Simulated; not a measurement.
**Phonons of fluorite-structured ThTe2**

Method: PBEsol, scalar-relativistic; no spin polarisation; PAW, 420 eV, Gaussian smearing of 0.05 eV; PAW files: the program's generated set soft_2.

```
CELL_PARAMETERS angstrom
0.00000 3.71732 3.71732
3.71732 0.00000 3.71732
3.71732 3.71732 0.00000
ATOMIC_POSITIONS crystal
Th 0.00000 0.00000 0.00000
Te 0.25000 0.25000 0.25000
Te 0.75000 0.75000 0.75000
```

This is a trial structure made by placing the elements on a prototype's sites, so it needn't be the stable form.

Force constants come from finite displacements in a 2×2×2 supercell (the unit cell's 6×6×6 k-mesh, folded to it); the long-range dipole term is included. Points in reciprocal vectors of this cell: Γ = (0.000, 0.000, 0.000), X = (0.500, 0.000, 0.500), U = (0.625, 0.250, 0.625), K = (0.375, 0.375, 0.750), L = (0.500, 0.500, 0.500), W = (0.500, 0.250, 0.750).

Question: Is the structure dynamically stable along this path, and where does the spectrum end?

Answer: Yes: no branch is imaginary beyond numerical noise. The highest frequency is 149 cm⁻¹, at Γ. Points that don't fit the supercell are interpolated.

Frequencies at the named points (cm⁻¹, imaginary ones negative):
```tsv
point	ω (cm⁻¹)
Γ	0 0 0 110 110 115 115 115 149
X	37 49 49 82 82 115 125 125 136
U	52 54 67 79 85 108 119 124 133
K	52 54 67 79 85 108 119 124 133
L	42 42 90 102 109 109 112 112 114
W	55 64 66 77 77 113 113 125 133
```

Question: What does the harmonic approximation give for the vibrational free energy, entropy and heat capacity?

Answer: Zero-point energy 17.0 meV/atom.
| T (K) | F_vib (meV/atom) | S (J/K per mole of atoms) | C_V (J/K per mole of atoms) |
| --- | --- | --- | --- |
| 100 | 7.1 | 21.9 | 21.4 |
| 200 | -24.6 | 37.8 | 24.0 |
| 300 | -69.1 | 47.6 | 24.5 |
| 400 | -122.3 | 54.7 | 24.7 |
| 500 | -182.0 | 60.2 | 24.8 |
| 600 | -246.8 | 64.7 | 24.8 |
| 700 | -316.0 | 68.6 | 24.9 |
| 800 | -388.8 | 71.9 | 24.9 |
| 900 | -464.8 | 74.8 | 24.9 |
| 1000 | -543.8 | 77.4 | 24.9 |

The highest mode, 149 cm⁻¹, is worth 210 K. At 300 K the heat capacity has reached 98 % of the classical limit 3R = 24.9 J/K per mole of atoms, since all modes lie under k_BT.

These numbers lack spin–orbit coupling.

The PBEsol phonon run behind this took 7.3 min (wall time) on 4 threads (processor not recorded). Launch command: `dft run input.yaml --threads 4 --pin off --max-ram 8192MiB --backend cpu --events-out ev --progress --plain --runs-dir out`. The program was a development build.
